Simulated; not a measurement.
Input and command of a plane-wave DFT calculation:

```yaml
crystal:
  lattice:
    - [2.1984991988, 1.2693041043, 7.43]
    - [-2.1984991988, 1.2693041043, 7.43]
    - [0.0, -2.5386082085, 7.43]
  atoms:
    - { symbol: Ca, position: [0.2313, 0.2313, 0.2313] }
    - { symbol: Ca, position: [0.7687, 0.7687, 0.7687] }
    - { symbol: As, position: [0.5, 0.5, 0.5] }
    - { symbol: I, position: [0.0475617812, -0.0127441409, -0.0348176404] }
basis:
  ecutwfc: 420
kpoints:
  mp_grid: { grid: [6, 6, 6] }
hamiltonian:
  xc: lda
scf:
  occupations: { method: gaussian, width: 0.05 }
output:
  forces: true
  stress: true
  eigenvalues: true
```

```bash
dft run input.yaml --threads 1 --pin off --max-ram 2560MiB --backend cpu --events-out ev --progress --plain --runs-dir out
```

Processor: Arm Neoverse V1, 1 thread, on a host shared with other jobs.

Task: How long does it run, and how much memory does it take?

Result: About 51 s on 1 thread of Arm Neoverse V1, on a shared host, peak memory 0.56 GiB. 
